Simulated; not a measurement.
Starting cell, Bi$_{2}$Se$_{3}$ (Bi2Te3 type, space group R-3m):

```xyz
5
Lattice="2.0407 1.1782 9.2219 -2.0407 1.1782 9.2219 0.0000 -2.3564 9.2219" Properties=species:S:1:pos:R:3 pbc="T T T"
Bi     0.0000     0.0000    11.1175
Bi     0.0000     0.0000    16.5481
Se     0.0000     0.0000     0.0000
Se     0.0000     0.0000     5.7494
Se     0.0000     0.0000    21.9163
```

In each cell atom 1 (Bi, nearest neighbour Se at 2.835 Å; its periodic images, 4.1 Å or more away, move with it) moves by s·(0.707, 0.707, 0.000) (along Cartesian [110]), the rest being held.

The numbers are results of PBEsol-D3(BJ) (plane waves to 420 eV, PAW, scalar-relativistic), not measurements. k mesh 8×8×8 (Γ-centred), Fermi-Dirac smearing 0.05 eV. Energies are smeared free energies. With a gap narrower than the smearing, energies and forces of such displacements shift with the k mesh and the smearing. F⊥ is the part of the force across the line. At this level undisplaced Bi2Se3 has a gap of only 0.03 eV; measurements give the solid a wider one. Bi2Se3 was relaxed with its symmetry unable to fall. Spin-orbit coupling is left out, though Bi is heavy. ΔE is measured from the undisplaced structure.

```csv
s (Å),|F⊥| (eV/Å),ΔE (meV/cell)
-0.280,0.264,?
-0.224,0.162,91
-0.168,0.087,?
-0.112,0.037,22
-0.056,0.009,5
0.000,0.001,0
0.056,0.009,5
0.112,0.031,21
0.168,0.066,46
0.224,?,82
0.280,0.162,129
```

**Question.** Fill in the missing entries.

**Answer.** 
- -0.280, ΔE (meV/cell): 147
- -0.168, ΔE (meV/cell): 50
- 0.224, |F⊥| (eV/Å): 0.111

(For displaced atoms, the force is minus the slope of the energy, and its curvature is a force constant, which sets phonon frequencies.)
